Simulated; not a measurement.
With plane-wave PAW HSE06, CdS in the hexagonal phase (P6_3mc; Cd on 2a, Cd on 2b, S on 2a, S on 2b) relaxes to a = 4.166 Å, c = 13.570 Å. Cd on 2a has 4 nearest neighbours from 2.55 Å (tetrahedral); Cd on 2b has 4 nearest neighbours from 2.55 Å (tetrahedral); S on 2a has 4 nearest neighbours from 2.55 Å (tetrahedral); S on 2b has 4 nearest neighbours from 2.55 Å (tetrahedral).

The Kohn–Sham gap is 2.14 eV (direct). The valence maximum lies at Γ and the conduction minimum at Γ. Gap from HSE06 with spin–orbit coupling: 2.12 eV (at the special points and the edges found without it).

The bulk modulus is 59.3 GPa. Bader charges are Cd +0.95, S -0.95 e.

A made-up cell: these elements were put on the sites of a structure type. Its sites differ from those of the usual phase in this space group: another stacking or structure type. The HSE06 relaxation kept the symmetry of its start; its stability against distortions is not shown here. The hybrid was solved on a coarse mesh, the path and, where they were found, the r²SCAN edge points; its band edges are the extreme levels among these. Spin–orbit coupling is left out wherever it is not named.

Potentials: the later of the program's two PAW sets.
